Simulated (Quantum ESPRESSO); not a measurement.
Field gradients of TiO2 from the PAW reconstruction of the field gradient on a scalar-relativistic PBE ground state (a modified build of Quantum ESPRESSO, JTH datasets), 22.5 Ha, k-mesh 6×6×5 through Γ:

```
TiO2
1.0
    2.70603    -2.70666     0.00000
    2.70603     2.70666     0.00000
   -2.63353     0.00000     4.79664
Ti O
2 4
Direct
  0.13411   0.86589   0.25000
  0.86589   0.13411   0.75000
  0.33122   0.08876   0.66715
  0.66878   0.91124   0.33285
  0.91124   0.66878   0.83285
  0.08876   0.33122   0.16715
```
The cell comes from the Materials Project (a computed structure). It is TiO2 in C2/c; whether this form has been observed was not checked. Stability against distortions was not tested. Forces on the atoms reach 0.11 eV/Å at this level. The run has no spin polarisation.

Vzz is the sum of three terms, each taken along its main axis: the smooth valence density, the ions (nucleus and frozen core) with the augmentation charges of all other spheres, and the all-electron minus smooth density in the atom's own sphere. The split hangs on the datasets.  Cores are frozen. Against all-electron runs on small test molecules, this scheme's |Vzz| missed by −2 to +6 % on O. Ti had no test against all-electron runs.

```json
[
 {"site": "Ti (atoms 1, 2)", "smooth valence density": "-0.025", "ions and other spheres": "0.030", "own sphere": "…", "Vzz (a.u.)": "…"},
 {"site": "O (atoms 3, 4, 5, 6)", "smooth valence density": "-0.365", "ions and other spheres": "0.423", "own sphere": "…", "Vzz (a.u.)": "…"}
]
```

Q: Some entries are withheld; supply them.

A: 
- Ti (atoms 1, 2), own sphere: 0.132
- Ti (atoms 1, 2), Vzz (a.u.): 0.137
- O (atoms 3, 4, 5, 6), own sphere: 0.139
- O (atoms 3, 4, 5, 6), Vzz (a.u.): 0.197
